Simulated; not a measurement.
## Sr2AlPd2: rattling a relaxed structure

It was reached by relaxing an invented guess, and it needn't be the stable form of this composition.

All numbers below come from an electronic-structure code, DFT PBE, scalar-relativistic, plane waves, PAW. Plane waves to 420 eV, a k mesh through Γ of 12×12×4 on the computed 5-atom cell and Gaussian smearing (0.10 eV); no spin polarisation.

The cell below (5 atoms, space group P-3m1 (No. 164)) is relaxed within its symmetry.

```
CELL_PARAMETERS angstrom
4.37781 0.00000 0.00000
-2.18890 3.79129 0.00000
0.00000 0.00000 9.02744
ATOMIC_POSITIONS crystal
Sr 0.33333 0.66667 0.71477
Sr 0.66667 0.33333 0.28523
Al 0.00000 0.00000 0.00000
Pd 0.33333 0.66667 0.06930
Pd 0.66667 0.33333 0.93070
```

For the test a repeat of it with 10 atoms (edges 4.38, 4.38, 18.05 Å) was strained at random (σ = 1.5 % a component), the atoms were moved at random (σ = 0.05 Å), and all was relaxed again on a coarse 6×6×2 mesh (in the run’s order of axes) with 0.20 eV smearing, with no symmetry imposed.

Problem. Does it come back?

Solution. It returns, within 1 meV/atom of the unmoved cell on that mesh and with the same symmetry when read at 0.1 Å (P-1 at 0.01 Å, so small strains and shifts remain). No instability shows in this cell; modes of other wave vectors, which need another repeat, aren't tested.

Wall times, where recorded: PBE single point (10 atoms), 8 s; PBE cell relaxation (2 runs, 5 to 10 atoms), 60 s to 3.5 min each. They ran on one thread of Intel Xeon 6975P-C (Granite Rapids). This isn't a like-for-like benchmark. The hosts were shared, so the times are rough. The program was a development build.
